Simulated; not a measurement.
Consider the following.

K4Br2O:
```
K4Br2O
1.0
   -2.59013     2.59013     8.31555
    2.59013    -2.59013     8.31555
    2.59013     2.59013    -8.31555
K Br O
4 2 1
Cartesian
  0.00000   0.00000   2.55554
  0.00000   0.00000  14.07556
  0.00000   2.59013   0.00000
  2.59013   0.00000   0.00000
  0.00000   0.00000   5.90273
  0.00000   0.00000  10.72837
  0.00000   0.00000   0.00000
```

This is the HSE06-relaxed structure.

Task: All from HSE06 (plane waves, PAW), unless another level is named. Predict the band gap.

Result: 2.20 eV (direct).

Task: Predict the valence-band maximum.

Result: at Γ.

Space group I4/mmm. The first step of the workflow began from a Materials Project structure, measured or hypothetical; the Crystallography Open Database files this formula in space group No. 139, but the cells were not matched. Its standing as an ambient phase is unchecked. Symmetry was held in the HSE06 relaxation; its stability against distortions is not shown here. The hybrid was solved on a coarse mesh, the path and, where they were found, the r²SCAN edge points; its band edges are the extreme levels among these. Scalar-relativistic: spin–orbit coupling is off unless named, which matters more the heavier the elements.

Potentials: the later of the program's two PAW sets.
